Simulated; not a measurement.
**BP in P6₄22**

Space group P6₄22 (No. 181); a = b = 3.2765 Å, c = 7.0048 Å, α = β = 90.00°, γ = 120.00°

```
atom  site  symmetry       x       y       z
----  ----  --------  ------  ------  ------
B       3c       222  0.5000  0.0000  0.0000
P       3d       222  0.5000  0.0000  0.5000
```

### Question
How many optical modes are there at Γ, of which symmetry, and which show in IR and Raman spectra?

### Answer
Point group 622, 6 atoms in the primitive cell, 18 modes. Γ = 2A2 + 2B1 + 2B2 + 4E1 + 2E2. Acoustic: A2 + E1. IR active: A2 + 3E1. Raman active: 3E1 + 2E2. Silent: 2B1 + 2B2. (Labels as in phonopy's character tables, standard setting.)

Cell and atoms are relaxed ones (r2SCAN, not spin-polarised, no dispersion term). This is a model phase: the elements were set into a structure type, and it need not exist. By spglib and pymatgen, symprec 0.01 Å.
